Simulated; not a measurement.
Phonons of AlB2-type ThSi2

The computed numbers are results of PBEsol, scalar-relativistic (no spin polarisation) in a plane-wave PAW code at 420 eV, Gaussian smearing of 0.15 eV. The datasets are the program's generated set soft_2.

```
Th Si
1.0
     4.09233    0.00000    0.00000
    -2.04616    3.54406    0.00000
     0.00000    0.00000    4.11981
Th Si
1 2
Direct
  0.00000 0.00000 0.00000
  0.33333 0.66667 0.50000
  0.66667 0.33333 0.50000
```

The start was a prototype's sites filled with these elements; the Crystallography Open Database holds the compound in this structure.

Force constants come from finite displacements in a 2×2×2 supercell (the unit cell's 10×10×8 k-mesh, folded to it); the long-range dipole term is not included. Points in reciprocal vectors of this cell: Γ = (0.000, 0.000, 0.000), M = (0.500, 0.000, 0.000), K = (0.333, 0.333, 0.000), A = (0.000, 0.000, 0.500), L = (0.500, 0.000, 0.500), H = (0.333, 0.333, 0.500).

Frequencies at the named points (cm⁻¹, imaginary ones negative):
```
point                           ω (cm⁻¹)
    Γ      0 0 0 175 178 178 257 409 409
    M   82 95 99 169 217 228 273 369 407
    K  92 92 106 166 222 222 320 320 420
    A  79 79 101 176 176 205 255 393 393
    L  82 95 101 149 234 252 273 360 403
    H  89 89 102 157 245 245 312 312 414
```

Q: Is the structure dynamically stable along this path, and where does the spectrum end?

A: Yes: no branch is imaginary beyond numerical noise. The highest frequency is 420 cm⁻¹, at K. Points that don't fit the supercell are interpolated.

Q: What does the harmonic approximation give for the vibrational free energy, entropy and heat capacity?

A: Zero-point energy 39.4 meV/atom.
```csv
T (K),F_vib (meV/atom),S (J/K per mole of atoms),C_V (J/K per mole of atoms)
100,35.7,9.7,13.2
200,19.3,21.4,20.1
300,-7.6,30.1,22.5
400,-42.3,36.7,23.5
500,-83.2,42.0,24.0
600,-129.1,46.4,24.3
700,-179.1,50.1,24.4
800,-232.8,53.4,24.6
900,-289.7,56.3,24.6
1000,-349.4,58.9,24.7
```

The highest mode, 420 cm⁻¹, is worth 600 K. At 300 K the heat capacity has reached 90 % of the classical limit 3R = 24.9 J/K per mole of atoms.

The crystal is a metal or nearly so; low and unstable modes depend on mesh and smearing.

Cost: 91 s on 4 threads of Arm Neoverse V2, on a shared host, peak memory 2.9 GiB.

For elements this heavy, spin–orbit coupling would shift levels and gaps; it isn't included here.
